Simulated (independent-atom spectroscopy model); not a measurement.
# X-ray reflectivity of AlAs / SiC

Simulated: specular X-ray reflectivity by Parratt recursion with Névot-Croce roughness and Henke factors; no beam divergence or background; θ is the grazing angle of incidence, not 2θ. Photon energy 8047.8 eV; layers from the top.

| layer | density (g/cm³) | thickness (nm) | roughness of its top (nm) |
| --- | --- | --- | --- |
| AlAs | 3.7 | 34.2 | 0.93 |
| SiC | 3.21 | substrate | 0.82 |

| θ (°) | log₁₀ R |
| --- | --- |
| 0.08 | -0.01 |
| 0.11 | -0.01 |
| 0.14 | -0.02 |
| 0.17 | -0.02 |
| 0.2 | -0.03 |
| 0.23 | -0.05 |
| 0.26 | -0.15 |
| 0.29 | -0.82 |
| 0.32 | -1.16 |
| 0.35 | -1.43 |
| 0.38 | -1.68 |
| 0.41 | -1.85 |
| 0.44 | -2.02 |
| 0.47 | -2.21 |
| 0.5 | -2.35 |
| 0.53 | -2.47 |
| 0.56 | -2.62 |
| 0.59 | -2.77 |
| 0.62 | -2.88 |
| 0.65 | -2.98 |
| 0.68 | -3.11 |
| 0.71 | -3.24 |
| 0.74 | -3.33 |
| 0.77 | -3.42 |
| 0.8 | -3.55 |
| 0.83 | -3.67 |
| 0.86 | -3.76 |
| 0.89 | -3.84 |
| 0.92 | -3.96 |
| 0.95 | -4.08 |
| 0.98 | -4.17 |
| 1.01 | -4.24 |
| 1.04 | -4.35 |
| 1.07 | -4.48 |
| 1.1 | -4.57 |
| 1.13 | -4.64 |
| 1.16 | -4.74 |
| 1.19 | -4.87 |
| 1.22 | -4.97 |
| 1.25 | -5.04 |

The reflectivity stays below one half from 0.29° on. Away from its ends the grid shows no minima deeper than 0.02 in log₁₀ R, and log₁₀ R is -5.0 at 1.25°.
